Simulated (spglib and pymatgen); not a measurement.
**Y5Si3 in P6₃/mcm**

Space group P6₃/mcm (No. 193); a = 8.453 Å, b = 8.453 Å, c = 6.401 Å, α = 90.00°, β = 90.00°, γ = 120.00°

| atom | site | symmetry | x | y | z |
|---|---|---|---|---|---|
| Y | 6g | m2m | 0.2434 | 0.2434 | 0.7500 |
| Y | 4d | 3.2 | 0.3333 | 0.6667 | 0.0000 |
| Si | 6g | m2m | 0.3939 | 0.3939 | 0.2500 |

**Question.** Expand the sites to the full conventional cell.

**Answer.** 16 atoms, in fractional coordinates:

| atom | x | y | z |
|---|---|---|---|
| Y | 0.0000 | 0.2434 | 0.2500 |
| Y | 0.0000 | 0.7566 | 0.7500 |
| Y | 0.2434 | 0.0000 | 0.2500 |
| Y | 0.2434 | 0.2434 | 0.7500 |
| Y | 0.7566 | 0.0000 | 0.7500 |
| Y | 0.7566 | 0.7566 | 0.2500 |
| Y | 0.3333 | 0.6667 | 0.0000 |
| Y | 0.3333 | 0.6667 | 0.5000 |
| Y | 0.6667 | 0.3333 | 0.0000 |
| Y | 0.6667 | 0.3333 | 0.5000 |
| Si | 0.0000 | 0.3939 | 0.7500 |
| Si | 0.0000 | 0.6061 | 0.2500 |
| Si | 0.3939 | 0.0000 | 0.7500 |
| Si | 0.3939 | 0.3939 | 0.2500 |
| Si | 0.6061 | 0.0000 | 0.2500 |
| Si | 0.6061 | 0.6061 | 0.7500 |

The structure is the DFT-relaxed one (GGA, GGA+U or r2SCAN) of Materials Project entry mp-2538. Worked out with spglib and pymatgen to 0.01 Å.
